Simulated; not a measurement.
A starting guess for Au:

```yaml
crystal:
  lattice:
    - [2.88400, 0.00000, 0.00000]
    - [-1.44200, 2.49762, 0.00000]
    - [0.00000, 0.00000, 9.48000]
  atoms:
    - { symbol: Au, position: [0.33333, 0.66667, 0.75000] }
    - { symbol: Au, position: [0.00000, 0.00000, 0.00000] }
    - { symbol: Au, position: [0.66667, 0.33333, 0.25000] }
    - { symbol: Au, position: [0.00000, 0.00000, 0.50000] }
```

Q: What pressure does r²SCAN in a plane-wave PAW code find here?

A: 4.5 GPa.

Q: Cell and atoms are relaxed under the start's symmetry. What changes?

A: The volume grows by 2.8 % and the energy changes by -8 meV/atom; space group P6_3/mmc. Structure at the end of this first relaxation, on a coarse k-mesh:
```yaml
crystal:
  lattice:
    - [2.89031, 0.00000, 0.00000]
    - [-1.44515, 2.50308, 0.00000]
    - [0.00000, 0.00000, 9.70362]
  atoms:
    - { symbol: Au, position: [0.33333, 0.66667, 0.75000] }
    - { symbol: Au, position: [0.00000, 0.00000, 0.00000] }
    - { symbol: Au, position: [0.66667, 0.33333, 0.25000] }
    - { symbol: Au, position: [0.00000, 0.00000, 0.50000] }
```

The start of the workflow was typed in or built on a structure type; the Crystallography Open Database files this formula in space group No. 194, but the cells were not matched. It is not the phase usual at ambient conditions (space group No. 225). The cell was relaxed with r²SCAN under the symmetry of its start; whether a distortion lowers the energy is not shown. Scalar-relativistic: spin–orbit coupling is off unless named, which matters more the heavier the elements.

Potentials: the later of the program's two PAW sets.
